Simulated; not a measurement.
**ThZr₂F₁₂: which input changes reach the field gradients?**

Cell: a measured structure from the Crystallography Open Database (COD).

Space group C2/m (No. 12); a = 12.5558, b = 10.4880, c = 7.8560 Å, β = 128.00°.

```
site  Wyckoff  site symmetry       x       y       z
 Zr1       4i              m  0.1892  0.0000  0.5706
 Zr3       4i              m  0.3502  0.0000  0.2249
  Th       4g              2  0.5000  0.2773  0.0000
  F7       2a            2/m  0.0000  0.0000  0.0000
  F8       2c            2/m  0.0000  0.0000  0.5000
  F9       4h              2  0.5000  0.1110  0.5000
 F11       8j              1  0.3160  0.8551  0.7230
 F15       4i              m  0.2820  0.0000  0.4280
 F17       8j              1  0.2120  0.8523  0.1080
 F21       8j              1  0.5810  0.6417  0.3380
 F25       4i              m  0.2250  0.0000  0.8630
 F27       8j              1  0.4290  0.8754  0.1320
```

One atom of each set is listed; the run and its k-mesh use a cell of 30 atoms with edges of 8.18, 8.18, 7.86 Å.

Reference run. Method: Kohn–Sham DFT, PBE, plane waves and PAW, scalar-relativistic, 420 eV cutoff, Γ-centred 3×3×4 k-points, Fermi–Dirac smearing 0.02 eV.

It gives V_zz (10²¹ V/m²) F25 10.27 (η 0.02), Th 7.73 (η 0.33), Zr3 -4.13 (η 0.53), among others. Each of these runs changes the input as listed (caps on SCF iterations aside):

A. hamiltonian.hubbard: not typed → {sites: [{species: Zr, l: d, u_eff: 4.0}], double_counting: fll}; hamiltonian.dispersion: not typed → d3bjatm
B. basis.ecutwfc: not typed → 29.4 Ry

Q: Which of these changes matter for the gradients?

A: 

```
run  F25 V_zz (η)  Th V_zz (η)  Zr3 V_zz (η)  largest change of a gradient tensor, all atoms                                         note
  A  10.12 (0.01)  7.37 (0.30)  -4.21 (0.51)                                            0.41                                    converged
  B  10.24 (0.02)  7.73 (0.33)  -4.12 (0.53)                                            0.03  converged; cutoff below the recommended one
```

Run A moves them most, on Th (V_zz from 7.73 to 7.37).

In run A the shift comes from hamiltonian.hubbard: the other keys steer the path to self-consistency or leave the density as it is.

On the reference run: At this cell the PBE pressure is 5 GPa, so with PBE the cell would grow if it were relaxed. The largest force is 0.9 eV/Å, so the atoms aren't at the calculated equilibrium and relaxing them would move these values. Spin–orbit coupling is left out, which shifts gradients on Th by tens of per cent.

Timing: 3 timed runs behind this (inputs of 30 atoms) took 1.8 to 2.7 min of wall time each, on one thread of Arm Neoverse V2. Launch command: `dft run input.yaml --threads 1 --pin off --max-ram 3072MiB --backend cpu --events-out ev --progress --plain --runs-dir out`. The hosts were shared, so the times are rough. The program was a development build.
